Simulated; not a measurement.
Ti₂NO₂:
```yaml
crystal:
  lattice:
    - [2.89435, 0.00000, 0.00000]
    - [-1.44717, 2.50658, 0.00000]
    - [0.00000, 0.00000, 36.00000]
  atoms:
    - { symbol: O, position: [0.00000, 0.00000, 0.43380] }
    - { symbol: Ti, position: [0.66667, 0.33333, 0.46261] }
    - { symbol: N, position: [0.00000, 0.00000, 0.50000] }
    - { symbol: Ti, position: [0.33333, 0.66667, 0.53739] }
    - { symbol: O, position: [0.00000, 0.00000, 0.56620] }
```
The run is spin-polarised; directions of the spins, atom by atom: 0 ↓ 0 ↓ 0 (about 0.25 μB on each Ti).
The layer is periodic in x and y and isolated along z.

Relaxed with r²SCAN+D4. Special points in fractions of this cell's reciprocal vectors: Γ (0.000, 0.000, 0.000); M (0.500, 0.000, 0.000); K (0.333, 0.333, 0.000).

Task: List the band energies nearest the Fermi level at these points for r²SCAN+D4 in a plane-wave PAW code.

Result: In eV from the Fermi level; about four levels below and three above (degenerate sets whole), none deeper than 8.9 eV; points with the same levels are listed once.

```json
[
 {"k": "Γ ↑", "below": "-4.41 -4.41 -2.78 -2.78 -1.62", "above": "1.25 1.25 1.84"},
 {"k": "M ↑", "below": "-4.21 -4.03 -3.02 -1.89", "above": "0.06 1.29 2.64"},
 {"k": "K ↑", "below": "-3.97 -3.97 -3.62 -2.25", "above": "0.60 0.60 2.22 2.22"},
 {"k": "Γ ↓", "below": "-4.50 -4.50 -2.83 -2.83 -1.68", "above": "1.06 1.06 1.53"},
 {"k": "M ↓", "below": "-4.16 -3.05 -1.95 -0.33", "above": "0.90 2.39 2.54"},
 {"k": "K ↓", "below": "-4.03 -4.03 -3.71 -2.32", "above": "0.20 0.20 1.88 1.88"}
]
```

Space group P-3m1 (M2XT2 MXene (hcp sites)-type). The layer was typed in or built on a layer type; whether it exists free-standing was not checked. Symmetry was held in the r²SCAN+D4 relaxation; whether a distortion lowers the energy is not shown. The final state is ferromagnetic, the only order run, not a proven ground state. Other orbital occupations within this spin state were not tried. No Hubbard U is applied. The compound may be a true metal, but semilocal functionals without U, or a wrong spin order, can also close a gap.

Potentials: the later of the program's two PAW sets.
